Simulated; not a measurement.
GaN:
```yaml
crystal:
  lattice:
    - [0.00000, 2.10995, 2.10995]
    - [2.10995, 0.00000, 2.10995]
    - [2.10995, 2.10995, 0.00000]
  atoms:
    - { symbol: Ga, position: [0.00000, 0.00000, 0.00000] }
    - { symbol: N, position: [0.50000, 0.50000, 0.50000] }
```

Relaxed with PBEsol.

Question: Give the optical modes at the zone centre with their infrared activity from DFPT, DFT-PBEsol with PAW potentials.

Answer: Transverse frequencies, without the LO–TO term; a row sums one degenerate level.

```json
[
 {"ω (cm⁻¹)": "248", "degeneracy": "3", "IR ((D/Å)²/amu)": "75.76", "activity": "IR", "symmetry": "T1u"}
]
```

Question: How high does the top mode go among those that the LO–TO term moves?

Answer: 641 cm⁻¹ for q along x.

Space group Fm-3m (rock salt). This is a known high-pressure phase of the composition, computed here at zero pressure and temperature. Symmetry was held in the PBEsol relaxation; its stability against distortions is not shown here.

Potentials: the earlier of the program's two PAW sets. The files were generated under PBE; for other functionals the program regenerates the frozen cores, and for LDA and PBEsol the local potential too.
